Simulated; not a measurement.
TiO2:
```cif
data_O8Ti4
_chemical_formula_sum 'Ti4 O8'
_space_group_name_H-M_alt 'I41/amd :1'
_space_group_IT_number 141
_space_group_name_Hall 'I 4bw 2bw -1bw'
_cell_length_a 3.73960
_cell_length_b 3.73960
_cell_length_c 9.46016
_cell_angle_alpha 90.000
_cell_angle_beta 90.000
_cell_angle_gamma 90.000
loop_
_atom_site_label
_atom_site_type_symbol
_atom_site_symmetry_multiplicity
_atom_site_Wyckoff_symbol
_atom_site_fract_x
_atom_site_fract_y
_atom_site_fract_z
_atom_site_occupancy
Ti1 Ti 4 a 0.00000 0.00000 0.00000 1
O1 O 8 e 0.00000 0.00000 0.20792 1
```
(The calculation used a cell of 6 atoms; values per cell refer to that cell.)

Relaxed at zero pressure with DFT-LDA with PAW potentials.

Question: The volume is raised by 3 % and shape and atoms relax at that volume. What pressure results, and how do the axes share the change?

Answer: -5.5 GPa; a 0.5 %, b 0.5 %, c 2.0 %; the energy rises by 6 meV/atom.

Question: The gap sampled on the k-mesh is 2.11 eV before. And after?

Answer: 2.14 eV.

Question: Give the new structure.

Answer: 
Space group I4₁/amd, origin choice 1 (No. 141); a = b = 3.7571 Å, c = 9.6534 Å, α = β = γ = 90.00°

```
atom  site  symmetry       x       y       z
----  ----  --------  ------  ------  ------
Ti      4a      -4m2  0.0000  0.0000  0.0000
O       8e      2mm.  0.0000  0.0000  0.2055
```

The phase is kept; no other phase was compared at this pressure.

Space group I4_1/amd (anatase). The LDA relaxation kept the symmetry of its start; of distortions, only those at the zone centre were tested. No spin polarisation was allowed.

Potentials: the earlier of the program's two PAW sets. The files were generated under PBE; for other functionals the program regenerates the frozen cores, and for LDA and PBEsol the local potential too.
